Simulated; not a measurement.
BaF3:
```xyz
4
Lattice="-2.1157 2.1157 3.4096 2.1157 -2.1157 3.4096 2.1157 2.1157 -3.4096" Properties=species:S:1:pos:R:3 pbc="T T T"
Ba     0.0000     0.0000     0.0000
F      0.0000     2.1157     1.7048
F      2.1157     0.0000     1.7048
F      0.0000     0.0000     3.4096
```
The run started spin-polarised and ended ferromagnetic.

Relaxed with r²SCAN. Special points in fractions of this cell's reciprocal vectors: Γ (0.000, 0.000, 0.000); X (0.000, 0.000, 0.500); P (0.250, 0.250, 0.250); N (0.000, 0.500, 0.000); M (0.500, 0.500, -0.500); S (0.346, 0.654, -0.346); S0 (-0.346, 0.346, 0.346); R (-0.193, 0.193, 0.500); G (0.500, 0.500, -0.193).

Q: List some band energies near the Fermi level at these points for r²SCAN (plane waves, PAW).

A: In eV from the Fermi level; four levels below it at each point, and two above it at Γ ↓; … stands for higher levels left out, which include the other empty levels and may include the topmost filled ones; points with the same levels are listed once.

| k | below | above |
|---|---|---|
| Γ ↑ | -2.10 -2.10 -1.88 -0.69 | … |
| X ↑ | -1.34 -0.88 -0.84 -0.76 | … |
| P ↑ | -1.20 -0.93 -0.93 -0.81 | … |
| N ↑ | -1.14 -1.02 -0.99 -0.98 | … |
| M ↑ | -2.28 -2.28 -1.71 -1.09 | … |
| S ↑ | -1.20 -1.15 -0.95 -0.83 | … |
| R ↑ | -1.26 -0.92 -0.92 -0.81 | … |
| Γ ↓ | -1.69 -1.69 -1.56 -1.27 | 0.06 0.06 … |
| X ↓ | -0.98 -0.35 -0.26 -0.15 | … |
| P ↓ | -0.54 -0.54 -0.32 -0.28 | … |
| N ↓ | -0.62 -0.53 -0.53 -0.40 | … |
| M ↓ | -0.46 -0.46 -0.45 -0.45 | … |
| S ↓ | -0.74 -0.59 -0.51 -0.34 | … |
| R ↓ | -0.90 -0.43 -0.34 -0.32 | … |

Space group I4/mmm. The workflow started from a Materials Project entry (that database holds measured and hypothetical structures alike); the Crystallography Open Database copy checked does not list it. Whether it is the stable phase at ambient conditions was not checked. The cell was relaxed with r²SCAN under the symmetry of its start; whether a distortion lowers the energy is not shown. Spin order of the final state: ferromagnetic, chosen from 5 collinear starts compared on coarse meshes (ties went to the first, and starts can fall back to one state), not a proven ground state. Other orbital occupations within this spin state were not tried. No Hubbard U is applied. Scalar-relativistic: spin–orbit coupling is off unless named, which matters more the heavier the elements.

Potentials: the later of the program's two PAW sets.
